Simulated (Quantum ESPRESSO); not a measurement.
```
CELL_PARAMETERS angstrom
      0.00000     4.21178     4.33941
      4.21178     0.00000     4.33941
      4.21178     4.21178     0.00000
ATOMIC_POSITIONS crystal
  Ba 0.75000 0.75000 0.75000
  Ba 0.25000 0.25000 0.25000
  Ca 0.00000 0.00000 0.00000
  Te 0.50000 0.50000 0.50000
  O  0.73477 0.26523 0.73477
  O  0.26523 0.73477 0.26523
  O  0.73477 0.26523 0.26523
  O  0.26523 0.73477 0.73477
  O  0.73114 0.73114 0.26886
  O  0.26886 0.26886 0.73114
```
The cell was made here from a computed Materials Project entry: strained by +2 % along the cube axis and by -1 % across it, atoms relaxed (PBE without dispersion, pw.x of a modified build of Quantum ESPRESSO, symmetry kept). The parent is Ba2CaTeO6 in Fm-3m; whether this form has been observed was not checked. Stability against distortions was not tested.

A lattice sum over point charges, one formal value an element (Ba +2, Ca +2, Te +6, O -2), with no Sternheimer factor, costs far less than a self-consistent run. Taken along the main axis of each site's self-consistent tensor, it gives:

| site | V along that axis, point charges (a.u.) |
|---|---|
| Ba (atoms 1, 2) | 0.000 |
| Ca (atom 3) | 0.012 |
| Te (atom 4) | 0.007 |
| O1 (atoms 5, 6, 7, 8) | 0.202 |
| O2 (atoms 9, 10) | 0.183 |

**Question.** How do the values of a PBE PAW density (pw.x of Quantum ESPRESSO, JTH datasets) with the all-electron reconstruction of Petrilli and co-workers compare?

**Answer.** 
```csv
site,"Vzz, PAW (a.u.)",PAW over point charges
Ba,0.035,–
Ca,0.213,17
Te,0.185,25
O1,1.185,5.9
O2,1.201,6.6
```
  Cores are frozen. Against all-electron runs on small test molecules, this scheme's |Vzz| missed by −2 to +6 % on O. Ba, Ca, Te had no test against all-electron runs. Spin–orbit coupling is left out, a limit on Ba, Te.
